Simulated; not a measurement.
AlN:
Space group Fm-3m (No. 225); a = b = c = 4.0453 Å, α = β = γ = 90.00°

| atom | site | symmetry | x | y | z |
|---|---|---|---|---|---|
| Al | 4b | m-3m | 0.5000 | 0.5000 | 0.5000 |
| N | 4a | m-3m | 0.0000 | 0.0000 | 0.0000 |
(The calculation used a cell of 2 atoms; values per cell refer to that cell.)

Relaxed with PBEsol. Independent-particle spectrum: no excitons, no local fields, no scissors shift; 0.1 eV broadening; ε₁ of the summed bands alone.

**Question.** Tabulate the dielectric function from PBEsol (plane waves, PAW).

**Answer.** 

```tsv
E (eV)	ε₁ xx	ε₂ xx
0.0	5.29	0.00
0.3	5.29	0.00
0.6	5.30	0.00
0.9	5.33	0.00
1.2	5.36	0.00
1.5	5.40	0.00
1.8	5.45	0.00
2.1	5.51	0.00
2.4	5.59	0.00
2.7	5.67	0.00
3.0	5.78	0.00
3.3	5.90	0.00
3.6	6.04	0.00
3.9	6.20	0.00
4.2	6.39	0.00
4.5	6.63	0.00
4.8	6.91	0.00
5.1	7.25	0.00
5.4	7.71	0.00
5.7	8.39	0.20
6.0	8.85	0.49
6.3	9.46	0.68
6.6	10.34	0.86
6.9	11.86	1.09
7.2	15.09	3.52
7.5	13.97	7.37
7.8	13.33	9.39
8.1	12.35	12.28
8.4	10.27	14.46
8.7	8.42	17.52
9.0	-1.00	19.68
9.3	-4.07	12.81
9.6	-4.06	9.22
9.9	-2.94	6.99
10.2	-1.78	5.59
10.5	0.14	5.52
10.8	-0.04	6.65
11.1	-1.16	5.84
11.4	-0.10	4.58
11.7	2.40	5.75
12.0	0.38	7.74
```

**Question.** From ε at 6.2 eV (xx: 9.23 + 0.62i), find n, k, the normal reflectivity and the absorption coefficient.

**Answer.** n = 3.04, k = 0.102, R = 26 %, α = 2kE/ħc = 64000 cm⁻¹.

With all bands, ε∞ without local fields is 5.36. DFPT, with local fields, gives 5.17.

This is a known high-pressure phase of the composition, computed here at zero pressure and temperature. The PBEsol relaxation kept the symmetry of its start; phonons on a q-mesh show no instability. The volume moved by -16 % from the start of the relaxation.

Potentials: the later of the program's two PAW sets.
